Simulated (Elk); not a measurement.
Computed with Elk 11.2.3 with local patches, DFT, PBE, all-electron APW+lo, Dirac cores, scalar-relativistic bands.

Fixed geometries (conventional cell, sites, source; prototypes and MP cells may be hypothetical) and settings:

LaSb: Fm-3m, a = 6.49 Å, b = 6.49 Å, c = 6.49 Å, α = 90.00°, β = 90.00°, γ = 90.00°; La 4a (0.000 0.000 0.000), Sb 4b (0.500 0.000 0.000); COD 1537613, reported; 9×9×9 k mesh, smearing 0.082 eV, no spin
LaS: Fm-3m, a = 5.88 Å, b = 5.88 Å, c = 5.88 Å, α = 90.00°, β = 90.00°, γ = 90.00°; La 4a (0.000 0.000 0.000), S 4b (0.500 0.000 0.000); MP-relaxed cell mp-2350; 10×10×10 k mesh, smearing 0.082 eV, no spin
LaP: Fm-3m, a = 6.07 Å, b = 6.07 Å, c = 6.07 Å, α = 90.00°, β = 90.00°, γ = 90.00°; La 4a (0.000 0.000 0.000), P 4b (0.500 0.000 0.000); MP-relaxed cell mp-2384; 8×8×8 k mesh, smearing 0.027 eV, no spin
LaBi: Fm-3m, a = 6.57 Å, b = 6.57 Å, c = 6.57 Å, α = 90.00°, β = 90.00°, γ = 90.00°; La 4a (0.000 0.000 0.000), Bi 4b (0.500 0.000 0.000); COD 9008657, reported, may be off; 8×8×8 k mesh, smearing 0.082 eV, no spin


The table gives the La 4p1/2 Kohn–Sham level below the Fermi level.

```json
{"compound": "LaSb (Fm-3m)", "level": "204.92 eV", "sphere charge": "54.52 e in 2.80 bohr"}
{"compound": "LaS (Fm-3m)", "level": "205.29 eV", "sphere charge": "54.62 e in 2.80 bohr"}
{"compound": "LaP (Fm-3m)", "level": "204.21 eV", "sphere charge": "54.52 e in 2.80 bohr"}
{"compound": "LaBi (Fm-3m)", "level": "205.10 eV", "sphere charge": "54.53 e in 2.80 bohr"}
```

Timing: 4 timed runs behind this (inputs of 2 atoms) took 68 to 82 s of wall time each, on one thread of various Arm Neoverse processors. Launch command: `OMP_NUM_THREADS=1 elk`. The hosts were shared with other jobs.
